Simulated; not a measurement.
Computed properties of SiMo$_{2}$N

SiMo2N:
```xyz
8
Lattice="2.9577 0.0000 0.0000 -1.4789 2.5615 0.0000 0.0000 0.0000 12.8783" Properties=species:S:1:pos:R:3 pbc="T T T"
Si     0.0000     1.7077     9.6587
Si     1.4789     0.8538     3.2196
Mo     0.0000     1.7077     1.2683
Mo     1.4789     0.8538     7.7074
Mo     1.4789     0.8538    11.6100
Mo     0.0000     1.7077     5.1709
N      0.0000     0.0000     0.0000
N      0.0000     0.0000     6.4392
```

Space group P6_3/mmc (No. 194); conventional cell a = b = 2.9577 Å, c = 12.8783 Å, α = β = 90.00°, γ = 120.00°.

Method: PBEsol in a plane-wave PAW code. Geometry: relaxed at this level of theory. Other levels are named where they apply.

### Cell and energy

```json
{
  "volume_per_atom": "12.20 Å³",
  "density": "7.96 g/cm³",
  "Formation energy from the elements (no fitted shifts)": "-0.26 eV/atom"
}
```

### Electronic structure

```json
{
 "electronic_character": "metallic (no gap)",
 "Density of states at the Fermi level": "1.1 states/eV per atom (mean over ±0.08 eV)"
}
```

### Magnetism

```json
{
 "magnetic_order": "non-magnetic (starting moments vanished)"
}
```

### Mechanics

```json
{
 "Elastic constants (relaxed ions, GPa)": "C11 = 239, C12 = 248, C13 = 250, C33 = 379, C44 = 123",
 "mechanical_stability": "unstable (C has a negative eigenvalue)"
}
```

### Phonons

```json
{
  "highest_zone_centre_frequency": "541 cm^-1",
  "zone_centre_stability": "no imaginary mode at Γ"
}
```

The start of the workflow was typed in or built on a structure type; neither database checked (COD, Materials Project) lists it. Whether it is the stable phase at ambient conditions was not checked. The PBEsol relaxation kept the symmetry of its start. The workflow began spin-polarised and lost its moments. As this level gives no gap, shear constants depend on the k-mesh and smearing (Fermi–Dirac, 0.1 eV here). As this level gives no gap, phonon frequencies hold no LO–TO term and depend on the k-mesh and smearing (Fermi–Dirac, 0.1 eV here). On the denser mesh and wider smearing of the elastic run this cell carries a stress of 1.1 GPa. The references are the lowest solids computed at this level, not always the standard phases (solids in place of the gases). Spin–orbit coupling is left out wherever it is not named.

Potentials: the later of the program's two PAW sets.
